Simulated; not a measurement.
Ag₂Pt:
```yaml
crystal:
  lattice:
    - [4.63735, 0.00000, 0.00000]
    - [-2.31867, 4.01606, 0.00000]
    - [0.00000, 0.00000, 26.00000]
  atoms:
    - { symbol: Ag, position: [0.33333, 0.66667, 0.50000] }
    - { symbol: Ag, position: [0.66667, 0.33333, 0.50000] }
    - { symbol: Pt, position: [0.00000, 0.00000, 0.50000] }
```
The layer is periodic in x and y and isolated along z.

Relaxed with r²SCAN+D4. Special points in fractions of this cell's reciprocal vectors: Γ (0.000, 0.000, 0.000); M (0.500, 0.000, 0.000); K (0.333, 0.333, 0.000).

**Question.** List the band energies nearest the Fermi level at these points for plane-wave PAW r²SCAN+D4.

**Answer.** In eV from the Fermi level; about four levels below and three above (degenerate sets whole), none deeper than 8.9 eV; … stands for higher levels left out; points with the same levels are listed once.

| k | below | above |
|---|---|---|
| Γ | -2.08 -2.08 -0.33 -0.33 -0.19 | 1.95 5.83 … |
| M | -0.83 -0.71 -0.30 -0.24 | 0.06 0.13 3.26 |
| K | -0.72 -0.72 -0.50 -0.50 -0.21 | 0.30 0.30 … |

Space group P6/mmm. The layer was typed in or built on a layer type; whether it exists free-standing was not checked. It is flat by the symmetry kept. The r²SCAN+D4 relaxation kept the symmetry of its start; its stability against distortions is not shown here. The run is not spin-polarised. The pairwise dispersion correction was not fitted to metals. Spin–orbit coupling is left out wherever it is not named.

Potentials: the later of the program's two PAW sets.
